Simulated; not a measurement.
## PbO: gradients before and after relaxing the atoms

Start: a structure deposited in the COD, taken as it stands.

```
Pb O
1.0
     3.97440    0.00000    0.00000
     0.00000    3.97440    0.00000
     0.00000    0.00000    5.02200
Pb O
2 2
Cartesian
  0.0000 1.9872 1.1807
  1.9872 0.0000 3.8413
  0.0000 0.0000 0.0000
  1.9872 1.9872 0.0000
```

Atoms are numbered from 1 in the order listed; like atoms form one site, named after its first atom.

All values are calculated (DFT, PBE, plane waves and PAW, scalar-relativistic, 420 eV cutoff, Γ-centred 6×6×5 k-points, Fermi–Dirac smearing 0.02 eV), not measured.

The largest force at the start is 0.45 eV/Å. Relaxing the ions at fixed cell moves them by 0.026 Å at most (atom 1, Pb) and 0.018 Å rms. End positions:

```
CELL_PARAMETERS angstrom
3.97440 0.00000 0.00000
0.00000 3.97440 0.00000
0.00000 0.00000 5.02200
ATOMIC_POSITIONS crystal
Pb 0.00000 0.50000 0.24026
Pb 0.50000 0.00000 0.75974
O 0.00000 0.00000 0.00000
O 0.50000 0.50000 0.00000
```

```json
{"site": "Pb", "atom": "1", "moved (Å)": "0.026", "first shell before": "4 O at 2.31 Å", "first shell after": "4 O at 2.32 Å", "V_zz before (10²¹ V/m²)": "-22.7", "η before": "0.00"}
{"site": "O", "atom": "3", "moved (Å)": "0.000", "first shell before": "4 Pb at 2.31 Å", "first shell after": "4 Pb at 2.32 Å", "V_zz before (10²¹ V/m²)": "-0.29", "η before": "0.00"}
```

Task: How do the gradients change?

Result: 

```json
{"site": "Pb", "atom": "1", "V_zz after": "-23.5", "η after": "0.00", "change of V_zz": "-0.80"}
{"site": "O", "atom": "3", "V_zz after": "0.21", "η after": "0.00", "change of V_zz": "+0.50"}
```

The largest change of V_zz is on Pb, from -22.7 to -23.5. In per cent, |V_zz| changes by +4 on Pb (all sites that start above 0.5). V_zz changes sign on O (same axis).

Before: At this cell the principal stresses reach 5 GPa in size with PBE, which can matter for small gradients. Spin–orbit coupling is left out, which by the program's warning shifts gradients at and beside heavy atoms such as Pb by some per cent, and by up to a factor of two.
After: Spin–orbit coupling is left out, which by the program's warning shifts gradients at and beside heavy atoms such as Pb by some per cent, and by up to a factor of two.

Run times: of two timed runs behind this (inputs of 4 atoms), the shorter took 6 s of wall time and the longer 11 s, on one thread of Arm Neoverse V2. Launch command: `dft run input.yaml --threads 1 --pin off --max-ram 3072MiB --backend cpu --events-out ev --progress --plain --runs-dir out`. The hosts were shared, so the times are rough. The program was a development build.
